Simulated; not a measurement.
**Relaxing PaF2 (fluorite structure)**

Computed with an electronic-structure code (plane waves, PAW, 420 eV cutoff): PBE+U (U_eff = 3 eV on Pa 5f), scalar-relativistic, collinear spin, Γ-centred 8×8×8 mesh, 0.05 eV Gaussian smearing; PAW files: the program's generated set soft_2.

The start was a prototype's sites filled with these elements, not a measured cell.

The first cell:

```cif
data_structure
_symmetry_space_group_name_H-M 'P 1'
_symmetry_Int_Tables_number 1
_cell_length_a 4.3324
_cell_length_b 4.3324
_cell_length_c 4.3324
_cell_angle_alpha 60.000
_cell_angle_beta 60.000
_cell_angle_gamma 60.000
_cell_volume 57.50
loop_
_atom_site_label
_atom_site_type_symbol
_atom_site_fract_x
_atom_site_fract_y
_atom_site_fract_z
_atom_site_occupancy
Pa1 Pa 0.00000 0.00000 0.00000 1
F1 F 0.25000 0.25000 0.25000 1
F2 F 0.75000 0.75000 0.75000 1
```

Moments typed, the run going on from the state of an earlier one (μB, in the order of the atoms): 2.0, 0.0, 0.0.

The first steps of the search for zero pressure:

| run | level | k-mesh | kind | V (Å³/atom) | P (GPa) | gap on the mesh (eV) | largest moment (μB) |
| --- | --- | --- | --- | --- | --- | --- | --- |
| 1 | PBE+U | 6×6×6 | fixed cell | 19.17 | -4.1 | metal | 1.83 |
| 2 | PBE+U | 6×6×6 | fixed cell | 18.65 | -2.4 | metal | 1.82 |

Problem. At which volume does PBE+U reach zero pressure?

Solution. 18.00 Å³/atom, about 6.1 % under the start.

The steps that followed:

| run | level | k-mesh | kind | V (Å³/atom) | P (GPa) | E − E(final) (meV/atom) | gap on the mesh (eV) | largest moment (μB) |
| --- | --- | --- | --- | --- | --- | --- | --- | --- |
| 3 | PBE+U | 6×6×6 | fixed cell | 17.99 | 0.0 | – | metal | 1.81 |
| 4 | PBE+U | 8×8×8 | fixed cell | 17.99 | 0.1 | 0.0 | metal | 1.81 |
| 5 | PBE+U | 8×8×8 | fixed cell | 18.06 | -0.2 | 0.0 | metal | 1.81 |
| 6 | PBE+U | 8×8×8 | fixed cell | 18.00 | 0.0 | 0.0 | metal | 1.81 |

The final structure (symmetry read at 0.01 Å). The structure is cubic, space group Fm-3m (No. 225). The conventional cell has a = 6.001 Å, b = 6.001 Å, c = 6.001 Å, α = 90.00°, β = 90.00°, γ = 90.00°. Pa (site symmetry m-3m) has 8 F at 2.60 Å as nearest neighbours. F (site symmetry -43m) is surrounded by 4 Pa at 2.60 Å. (Shells end 15 % past the nearest neighbour.)

```csv
atom,site,symmetry,x,y,z
Pa,4a,m-3m,0.0000,0.0000,0.0000
F,8c,-43m,0.2500,0.7500,0.7500
```

The electronic state has lower symmetry than the lattice and leaves a non-hydrostatic stress of up to 0.4 GPa in this cell.

Of 5 converged starts of the open shells, 3 reached the lowest state found; the highest ended 301 meV/atom above it. Among 5 magnetic starts the lowest energy, to 0.5 meV/atom, came from: ferromagnetic; small parallel starting moments. The next state (antiferromagnetic, doubled cell, propagation vector (0, 0, 1/2)) lies 23.8 meV/atom higher. At the final geometry the gap, band path included, is zero (metallic) and the site spin moments are Pa 1.81; F 0.07 μB. The equation of state gives B0 = 77 GPa. The runs in the table took roughly 2.6 core-minutes.

With a Hubbard U or exact exchange the result depends on the state in which the open shell ends, and a lower one can't be excluded. For elements this heavy, spin–orbit coupling would shift levels and gaps; it isn't included here. The order of the orbitals lowers the symmetry, along an axis that is one of several equivalent ones. Site moments are of spin, integrated over atomic spheres. Outside insulating oxides and halides a U of this size tends to overlocalise the f electrons and swell the cell by several per cent or more; the magnetism that it makes in a metal isn't a prediction either.
